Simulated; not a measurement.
The relaxed structure here is a generated cell of Mo: the first start was made by a random draw of sites in a space group, and the end was not matched to a known phase here, so it may be hypothetical. Known forms of Mo include space group No. 229.

The end point of a relaxation of Mo. Computed with PBE (plane waves to 420 eV, PAW, scalar-relativistic).

```
CELL_PARAMETERS angstrom
      1.28705    -5.59879     0.00000
      1.28705     5.59879     0.00000
      0.00000     0.00000     4.58183
ATOMIC_POSITIONS crystal
  Mo 0.20104 0.79896 0.25000
  Mo 0.79896 0.20104 0.75000
  Mo 0.93926 0.06074 0.25000
  Mo 0.06074 0.93926 0.75000
```

Find the space group and the Wyckoff positions (tolerance 0.01 Å).

Space group Cmcm (No. 63); a = 2.574 Å, b = 11.198 Å, c = 4.582 Å, α = β = γ = 90.00°

| atom | site | symmetry | x | y | z |
|---|---|---|---|---|---|
| Mo | 4c | m2m | 0.0000 | 0.2010 | 0.7500 |
| Mo | 4c | m2m | 0.0000 | 0.0607 | 0.2500 |

Give the shortest distances between elements (the closest pairs, up to four, under 3.6 Å).

Mo–Mo 2.57 Å.

| Quantity | Result |
|---|---|
| Volume per atom | 16.51 Å³ |
| Density | 9.65 g/cm³ |
| Band gap | no gap (metallic) |
| Density of states at the Fermi level | about 1.1 states/eV/atom (0.05 eV Fermi–Dirac broadening, 18×18×10 k-mesh) |

No spin polarisation in the result.

The run could not lose the symmetry of its start: the end is stationary, and may be a saddle point rather than a minimum.
